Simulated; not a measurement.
# MoS2 with phosphorus replacing Mo: gradients before and after relaxing the atoms

Start: a supercell of MoS2 (space group P6_3/mmc) built from a structure deposited in the COD, with all atoms left at the host's positions.

```cif
data_structure
_symmetry_space_group_name_H-M 'P 1'
_symmetry_Int_Tables_number 1
_cell_length_a 9.5070
_cell_length_b 9.5070
_cell_length_c 12.3240
_cell_angle_alpha 90.000
_cell_angle_beta 90.000
_cell_angle_gamma 120.000
_cell_volume 964.65
loop_
_atom_site_label
_atom_site_type_symbol
_atom_site_fract_x
_atom_site_fract_y
_atom_site_fract_z
_atom_site_occupancy
P1 P 0.11111 0.22222 0.25000 1
Mo2 Mo 0.11111 0.55556 0.25000 1
Mo3 Mo 0.11111 0.88889 0.25000 1
Mo4 Mo 0.44444 0.22222 0.25000 1
Mo5 Mo 0.44444 0.55556 0.25000 1
Mo6 Mo 0.44444 0.88889 0.25000 1
Mo7 Mo 0.77778 0.22222 0.25000 1
Mo8 Mo 0.77778 0.55556 0.25000 1
Mo9 Mo 0.77778 0.88889 0.25000 1
Mo10 Mo 0.22222 0.11111 0.75000 1
Mo11 Mo 0.22222 0.44444 0.75000 1
Mo12 Mo 0.22222 0.77778 0.75000 1
Mo13 Mo 0.55556 0.11111 0.75000 1
Mo14 Mo 0.55556 0.44444 0.75000 1
Mo15 Mo 0.55556 0.77778 0.75000 1
Mo16 Mo 0.88889 0.11111 0.75000 1
Mo17 Mo 0.88889 0.44444 0.75000 1
Mo18 Mo 0.88889 0.77778 0.75000 1
S19 S 0.11111 0.22222 0.62300 1
S20 S 0.11111 0.55556 0.62300 1
S21 S 0.11111 0.88889 0.62300 1
S22 S 0.44444 0.22222 0.62300 1
S23 S 0.44444 0.55556 0.62300 1
S24 S 0.44444 0.88889 0.62300 1
S25 S 0.77778 0.22222 0.62300 1
S26 S 0.77778 0.55556 0.62300 1
S27 S 0.77778 0.88889 0.62300 1
S28 S 0.22222 0.11111 0.12300 1
S29 S 0.22222 0.44444 0.12300 1
S30 S 0.22222 0.77778 0.12300 1
S31 S 0.55556 0.11111 0.12300 1
S32 S 0.55556 0.44444 0.12300 1
S33 S 0.55556 0.77778 0.12300 1
S34 S 0.88889 0.11111 0.12300 1
S35 S 0.88889 0.44444 0.12300 1
S36 S 0.88889 0.77778 0.12300 1
S37 S 0.11111 0.22222 0.87700 1
S38 S 0.11111 0.55556 0.87700 1
S39 S 0.11111 0.88889 0.87700 1
S40 S 0.44444 0.22222 0.87700 1
S41 S 0.44444 0.55556 0.87700 1
S42 S 0.44444 0.88889 0.87700 1
S43 S 0.77778 0.22222 0.87700 1
S44 S 0.77778 0.55556 0.87700 1
S45 S 0.77778 0.88889 0.87700 1
S46 S 0.22222 0.11111 0.37700 1
S47 S 0.22222 0.44444 0.37700 1
S48 S 0.22222 0.77778 0.37700 1
S49 S 0.55556 0.11111 0.37700 1
S50 S 0.55556 0.44444 0.37700 1
S51 S 0.55556 0.77778 0.37700 1
S52 S 0.88889 0.11111 0.37700 1
S53 S 0.88889 0.44444 0.37700 1
S54 S 0.88889 0.77778 0.37700 1
```

Atoms are numbered from 1 in the order listed; like atoms form one site, named after its first atom.

Method: Kohn–Sham DFT, PBE, plane waves and PAW, scalar-relativistic, 420 eV cutoff, Γ-centred 3×3×2 k-points, Fermi–Dirac smearing 0.01 eV, cell charge +1.

The largest force at the start is 0.85 eV/Å. Relaxing the ions at fixed cell moves them by 0.086 Å at most (atom 46, S) and 0.037 Å rms.

```csv
site,atom,moved (Å),first shell before,first shell after,V_zz before (10²¹ V/m²),η before
P,1,0.000,6 S at 2.41 Å,6 S at 2.34 Å,-1.29,0.00
Mo2,2,0.063,6 S at 2.41 Å,6 S at 2.39–2.41 Å,-8.75,0.27
Mo6,6,0.000,6 S at 2.41 Å,6 S at 2.41 Å,-8.34,0.00
Mo8,8,0.000,6 S at 2.41 Å,6 S at 2.41 Å,-8.62,0.00
Mo14,14,0.001,6 S at 2.41 Å,6 S at 2.40 Å,-7.05,0.01
S20,20,0.005,3 Mo at 2.41 Å,3 Mo at 2.40 Å,-4.90,0.01
S26,26,0.007,3 Mo at 2.41 Å,3 Mo at 2.40 Å,-4.88,0.00
S28,28,0.086,"2 Mo at 2.41 Å, 1 P at 2.41 Å","1 P at 2.34 Å, 2 Mo at 2.40 Å",-4.75,0.92
S30,30,0.033,3 Mo at 2.41 Å,3 Mo at 2.39–2.41 Å,-4.70,0.15
S32,32,0.008,3 Mo at 2.41 Å,3 Mo at 2.41 Å,-5.54,0.01
```

Task: How do the gradients change?

Result: 

| site | atom | V_zz after | η after | change of V_zz |
| --- | --- | --- | --- | --- |
| P | 1 | -1.64 | 0.00 | -0.35 |
| Mo2 | 2 | -8.87 | 0.46 | -0.12 |
| Mo6 | 6 | -7.35 | 0.00 | +0.99 |
| Mo8 | 8 | -8.40 | 0.00 | +0.22 |
| Mo14 | 14 | -7.20 | 0.01 | -0.15 |
| S20 | 20 | -5.02 | 0.00 | -0.12 |
| S26 | 26 | -5.02 | 0.00 | -0.14 |
| S28 | 28 | -6.21 | 0.80 | -1.46 |
| S30 | 30 | -4.48 | 0.22 | +0.22 |
| S32 | 32 | -5.76 | 0.19 | -0.22 |

The largest change of V_zz is on S28, from -4.75 to -6.21. In per cent, |V_zz| changes by -12 to +2 on Mo, -5 to +31 on S (all sites that start above 2). Where |V_zz| stays above 0.1 and the axes keep their order, η moves most on Mo2, from 0.27 to 0.46. On S30 V_xx and V_yy change places (or their axes turn by over 50°), so the two values of η hide a larger change. The table leaves out 4 of the 14 sites, with |V_zz| up to 7.29; their tensors move by 0.12 at most along any direction. The statements above cover all sites. The host's own positions weren't relaxed first, so part of the change far from the defect can be the host's relaxation.

The run isn't spin-polarised, and a state with spin may lie lower. The defect repeats with the cell of 54 atoms, so it feels its images: sites between two images don't show the values beside a lone defect, and zeros or small values of η there can come from the images' arrangement. Mo and S carry a gradient in the pure host already, so the values there aren't the defect's effect alone. A uniform background compensates the cell's charge. The defect cell has no gap above 0.1 eV on its mesh, so the values can hang on the smearing and the k-mesh. Without spin–orbit coupling (the program notes it for Mo) the gradients can shift by some per cent, and by up to a factor of two, as the program warns.
Before: The neighbours have not yet relaxed around the defect (largest force 0.85 eV/Å), so a real crystal will differ.
After: The relaxation keeps the site symmetry -6m2 of the start, so the impurity can't leave its site; a distortion that would localise the partly filled state isn't explored.

Run times: of two timed runs behind this (inputs of 54 atoms), the shorter took 1.8 min of wall time and the longer 5.8 min, on 4 threads of Arm Neoverse V1. Launch command: `dft run input.yaml --threads 4 --pin off --max-ram 8192MiB --backend cpu --events-out ev --progress --plain --runs-dir out`. The machines were shared, so the times are rough. The program was a development build.
